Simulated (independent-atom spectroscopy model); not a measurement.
Peak areas are calculated for a homogeneous solid (computed cross sections, dipole angular factors, TPP-2M paths, tabulated binding energies of the elements, no chemical shifts). The TPP-2M gap parameter is set to 0, which shortens the paths if the solid is an insulator. At this photon energy non-dipole terms are ignored and TPP-2M is extrapolated. Listed are full shells bound by more than 14 eV, with kinetic energy above 150 eV and area above 1 % of the strongest (a doublet is listed only if both partners pass the cuts on binding and kinetic energy, and then whole if its stronger partner passes 1 %); Auger lines and the 2s levels of N, O and F are left out, and shallow levels are bands in real solids. Conditions: photon energy 5414.7 eV, 54.7° between source and analyser; density 3.626 g/cm³.

**Question.** Every element of the compound shows at least one peak. Which elements are present, and in what ratio?

```tsv
binding energy (eV)	relative intensity
32.6	3.8
58.7	6.3
453.8	19.5
460.2	10.3
532.0	31.6
560.9	42.6
1070.8	11.0
4966.0	100.0
```

In this model the signal per atom, relative to the largest, is 1.00 for the peak at 4966.0, 0.150 for the peak at 532.0, 0.493 for the peak at 1070.8.

**Answer.** Na₂Ti₉O₁₉. Assignments: 32.6 Ti 3p, 58.7 Ti 3s, 453.8 Ti 2p3/2, 460.2 Ti 2p1/2, 532.0 O 1s, 560.9 Ti 2s, 1070.8 Na 1s, 4966.0 Ti 1s. Intensity over signal per atom gives Ti 100.0/1.00 ≈ 100, O 31.6/0.150 ≈ 210, Na 11.0/0.493 ≈ 22, in the ratio 9 : 19 : 2.
